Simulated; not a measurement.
**Structure search for ZrRh2**

These are results of DFT PBE, scalar-relativistic, plane waves, PAW, not measurements. Settings: cutoff 420 eV, Γ-centred meshes spaced at most about 0.3 Å⁻¹, and about 0.25 Å⁻¹ or finer for metals (2π included), Gaussian smearing. No spin polarisation.

Energies over the elements count from the elements' standard structures at the same level, with no fitted energy shifts.

These are static total energies at zero pressure. Only the structures computed here compete, so a lower one can exist.

Invented guesses were relaxed alike, and ends that match in structure were merged. ΔE counts from the first row. Coordination counts all near atoms (those within 1.25 times the shortest distance at each site; a plus sign parts nearer from farther groups; a slash parts the counts of unlike sites). The ends were matched against large subsets of the Crystallography Open Database and the Materials Project, so a missing match doesn't prove that a structure is unreported.

| # | reached from | type and space group | atoms | Å³/atom | coordination | ΔE (meV/atom) | gap on mesh (eV) | in databases |
| --- | --- | --- | --- | --- | --- | --- | --- | --- |
| 1 | a relaxed cell, shaken at random and relaxed again | P2/m (No. 10) | 12 | 16.3 | Zr 12/8+4, Rh 12 | 0 | 0.00 | no match |
| 2 | AlB2 type (P6/mmm) | P6/mmm (No. 191) | 3 | 17.1 | Zr 14, Rh 3+6 | 297 | 0.00 | no match |
| 3 | PbO2 type (P4_2/mnm) | P4_2/mnm (No. 136) | 6 | 21.1 | Zr 2+4, Rh 1+3 | 1190 | 0.07 | no match |

The lowest: Space group P2/m (No. 10), monoclinic, a = 5.628 Å, b = 4.132 Å, c = 8.654 Å, β = 103.5°. Zr on a site of symmetry 2/m is surrounded by 12 Rh at 2.81–2.91 Å and 4 Zr at 3.77–3.90 Å; Zr on a second site of symmetry 2/m is surrounded by 8 Rh at 2.65–2.81 Å and 4 Zr at 3.23 Å; around Zr on a site of symmetry m lie 10 Rh at 2.61–3.03 Å, 2 Zr at 3.23 Å and 3 Zr at 3.70–3.90 Å; Rh on a site of symmetry m has 4 Zr at 2.75–2.85 Å and 8 Rh at 2.81–2.90 Å; Rh on a second site of symmetry m is surrounded by 5 Zr at 2.79–2.90 Å and 7 Rh at 2.81–2.93 Å; 3 more sites not described. Its energy over the elements is −0.75 eV/atom. It lies below the elements, which doesn't yet make it stable against other compounds or structures. An observed structure of this formula, if there is one, may be missing.

```xyz
12
Lattice="5.6276 0.0000 0.0000 0.0000 4.1317 0.0000 -2.0201 0.0000 8.4148" Properties=species:S:1:pos:R:3 pbc="T T T"
Zr    0.0000    2.0658    0.0000
Zr   -1.0100    0.0000    4.2074
Zr    0.8862    2.0658    5.8114
Zr    2.7213    2.0658    2.6034
Rh    2.2295    0.0000    7.0214
Rh    4.1914    0.0000    1.4344
Rh    3.5854    2.0658    5.5060
Rh    1.3781    0.0000    1.3934
Rh   -0.5839    0.0000    6.9805
Rh    1.8038    0.0000    4.2074
Rh    2.8138    2.0658    0.0000
Rh    0.0222    2.0658    2.9089
```

The second: Space group P6/mmm (No. 191), hexagonal, a = 4.340 Å, c = 3.151 Å. Zr is surrounded by 12 Rh at 2.96 Å and 2 Zr at 3.15 Å; around Rh lie 3 Rh at 2.51 Å, 6 Zr at 2.96 Å and 2 Rh at 3.15 Å. Counting all near atoms, the first has Zr 12/8+4, Rh 12 and the second has Zr 14, Rh 3+6. Shaken at random and relaxed again, row 3 falls into row 1, 1.19 eV/atom lower, so it is a saddle point or a shallow minimum. Cells without such a test can be saddle points. Some candidate types were left out of the draw beforehand, so a known form may be missing.
